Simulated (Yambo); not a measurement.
Yambo run on a free-standing MoSe₂ monolayer (symmetry P-6m2, slab cell 16.3 Å high). The wavefunctions are PBE (stringent potentials; Quantum ESPRESSO, PseudoDojo norm-conserving, 104 Ry, scalar-relativistic) ones on a 6×6×1 mesh (31 occupied bands); a = 3.2834 Å, b = 3.2834 Å, c = 16.3000 Å, α = 90.00°, β = 90.00°, γ = 120.00°.

Yambo input:

```
rim_cut
HF_and_locXC
RandQpts= 1000000
RandGvec= 2 Ry
CUTGeo= "slab z"
EXXRLvcs= 104 Ry
VXCRLvcs= 416 Ry
% QPkrange
 1 | 1 | 31 | 32 |
 4 | 4 | 31 | 32 |
 7 | 7 | 31 | 32 |
%
```

k points by index: 1 = Γ, 4 = M, 7 = K.

Resulting energies as the program prints them:

```
#    K-point    Band    Eo [eV]    Ehf [eV]    Vxc [eV]    Vnlxc [eV]
#
    1    31    -0.361720    -1.373564    -15.52498    -16.53683
    1    32    2.919986    7.214277    -16.43806    -12.14376
    4    31    -0.605176    -2.496390    -15.15504    -17.04625
    4    32    1.964720    6.706075    -18.44289    -13.70153
    7    31    0.000000    -0.453302    -16.38299    -16.83629
    7    32    1.552979    5.725824    -17.61180    -13.43896
```
Exchange alone, without screening.

Spin-orbit coupling is not included.

Geometry relaxed with PBE+D3(BJ).
